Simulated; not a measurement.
MgSe (rock salt)

```yaml
crystal:
  lattice:
    - [0.00000, 2.73663, 2.73663]
    - [2.73663, 0.00000, 2.73663]
    - [2.73663, 2.73663, 0.00000]
  atoms:
    - { symbol: Se, position: [0.00000, 0.00000, 0.00000] }
    - { symbol: Mg, position: [0.50000, 0.50000, 0.50000] }
```

Scan: atom 2 (Mg, nearest neighbour Se at 2.737 Å; its periodic images, 3.9 Å or more away, move with it) is displaced towards the nearest neighbour, direction (0.000, -1.000, 0.000) in Cartesian axes, by s. The other atoms stay.

The numbers are results of r2SCAN (plane waves to 500 eV, PAW, scalar-relativistic), not measurements. k mesh 8×8×8 (Γ-centred), Fermi-Dirac smearing 0.05 eV. E stands for the smeared free energy. Left out: 2 of 11 points, with atoms too close for the PAW data. MgSe was relaxed with its symmetry unable to fall. The PAW data are the program's earlier set. ΔE is measured from the undisplaced structure.

| s (Å) | ΔE (meV/cell) |
|---|---|
| -0.656 | 1206 |
| -0.492 | 492 |
| -0.328 | withheld |
| -0.164 | 33 |
| 0.000 | 0 |
| 0.164 | 33 |
| 0.328 | withheld |
| 0.492 | 492 |
| 0.656 | 1206 |

Fit an even polynomial form (powers 2, 4) to the given rows and predict ΔE at s = -0.328.

Least squares on the 7 given rows: ΔE = (1047)·s² + (4078)·s⁴, in meV/cell with s in Å; root-mean-square residual 1.0 meV/cell. At -0.328 the fit gives 160 meV/cell; the calculation gives 164 meV/cell, so the interpolation is off by -4 (-2.4 %). The quadratic term alone would give 113 meV/cell.

(For displaced atoms, the force is minus the slope of the energy, and its curvature is a force constant, which sets phonon frequencies.)
